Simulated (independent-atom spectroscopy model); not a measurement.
# Ion backscattering of Rb₂AgRuF₆

Material: Rb₂AgRuF₆, density 4.652 g/cm³ (from a DFT-relaxed cell). Simulated ion backscattering from a thin film (Rutherford cross sections with L'Ecuyer screening, mean atomic weights, no energy loss or resonances); ideal resolution, and atoms about as light as the ion give no peak.

Conditions: 2 MeV ⁴He ions, scattering angle 160°.

```tsv
energy (keV)	assignment	relative intensity	kinematic factor	cross section (b/sr)
872	F	16.4	0.4360	0.102
1668	Rb	100.0	0.8338	1.87
1715	Ru	70.7	0.8575	2.64
1732	Ag	80.6	0.8659	3.01
```

**Question.** How do the shares of the listed intensity compare with the atomic fractions?

**Answer.** Rb: 37.3 % of the intensity, 20.0 % of the atoms; Ag: 30.1 % of the intensity, 10.0 % of the atoms; Ru: 26.4 % of the intensity, 10.0 % of the atoms; F: 6.1 % of the intensity, 60.0 % of the atoms. The Rutherford cross section grows roughly as Z².
